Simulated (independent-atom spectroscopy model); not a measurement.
**X-ray reflectivity of CoSi₂ / Si**

Model calculation of the specular X-ray reflectivity by Parratt recursion with Névot-Croce roughness and Henke factors; no beam divergence or background; θ is the grazing angle of incidence, not 2θ. Photon energy 10000 eV; layers from the top.

```tsv
layer	density (g/cm³)	thickness (nm)	roughness of its top (nm)
CoSi₂	4.58	2.69	0.21
Si	2.33	substrate	0.54
```

```
θ (°)  log₁₀ R
  0.1    -0.02
 0.15    -0.04
  0.2    -0.67
 0.25    -1.13
  0.3    -1.42
 0.35    -1.64
  0.4    -1.82
 0.45    -1.99
  0.5    -2.14
 0.55    -2.29
  0.6    -2.43
 0.65    -2.57
  0.7    -2.71
 0.75    -2.85
  0.8    -3.00
 0.85    -3.14
  0.9    -3.29
 0.95    -3.45
    1    -3.60
 1.05    -3.76
  1.1    -3.92
 1.15    -4.07
  1.2    -4.21
 1.25    -4.33
  1.3    -4.42
 1.35    -4.50
  1.4    -4.55
 1.45    -4.58
  1.5    -4.61
 1.55    -4.63
  1.6    -4.65
 1.65    -4.68
  1.7    -4.71
 1.75    -4.75
  1.8    -4.79
 1.85    -4.83
  1.9    -4.89
 1.95    -4.94
    2    -5.00
 2.05    -5.06
```

The reflectivity stays below one half from 0.2° on. Away from its ends the grid shows no minima deeper than 0.02 in log₁₀ R, and log₁₀ R is -5.1 at 2.05°.
